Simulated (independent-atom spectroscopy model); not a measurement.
Ion backscattering of In₂O₃

Material: In₂O₃, density 7.18 g/cm³ (nominal value). Simulated ion backscattering from a thin film (Rutherford cross sections with L'Ecuyer screening, mean atomic weights, no energy loss or resonances); ideal resolution, and atoms about as light as the ion give no peak.

Conditions: 1.5 MeV ⁴He ions, scattering angle 160°.

| energy (keV) | assignment | relative intensity | kinematic factor | cross section (b/sr) |
| --- | --- | --- | --- | --- |
| 556 | O | 3.6 | 0.3708 | 0.139 |
| 1310 | In | 100.0 | 0.8735 | 5.80 |
